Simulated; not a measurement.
The relaxed structure here is a generated cell of Al2Au: the first start was made by placing the elements on the sites of a structure type, and the end was not matched to a known phase here, so it may be hypothetical.

One starting cell of Al$_{2}$Au (a generated trial cell of Al2Au in the AFLOW prototype A2B_oC12_63_2c_c (C49, as in ZrSi2)) was relaxed twice with the program (plane waves, PAW, scalar-relativistic): with PBEsol at 420 eV and with PBE at 420 eV. The PBEsol result:…

```yaml
crystal:
  lattice:
    - [1.96940, -6.04545, 0.00000]
    - [1.96940, 6.04545, 0.00000]
    - [0.00000, 0.00000, 4.08386]
  atoms:
    - { symbol: Al, position: [0.92274, 0.07726, 0.25000] }
    - { symbol: Al, position: [0.07726, 0.92274, 0.75000] }
    - { symbol: Al, position: [0.24971, 0.75029, 0.25000] }
    - { symbol: Al, position: [0.75029, 0.24971, 0.75000] }
    - { symbol: Au, position: [0.59660, 0.40340, 0.25000] }
    - { symbol: Au, position: [0.40340, 0.59660, 0.75000] }
```

```
quantity                                                                                 PBEsol     PBE
---------------------------------------------------------------------------------------  ------  ------
space group                                                                                Cmcm    Cmcm
volume (Å³/atom)                                                                          16.21   16.79
a (Å)                                                                                     3.939   3.988
b (Å)                                                                                    12.091  12.249
c (Å)                                                                                     4.084   4.124
gap (eV, no spin-orbit coupling)                                                           0.00    0.00
highest phonon at the sampled q (cm⁻¹)                                                      300     280
softest mode (cm⁻¹)                                                                         40i     40i
energy after following the soft phonon mode at Γ (P4/nmm), against the parent (eV/atom)   -0.12   -0.12
```

Both levels end in the same structure; PBE's volume is 3.6 % larger. Neither column is exact.

No spin polarisation in the result.

The run could not lose the symmetry of its start, so the end can be a saddle point.

The program is a code for electronic structure.
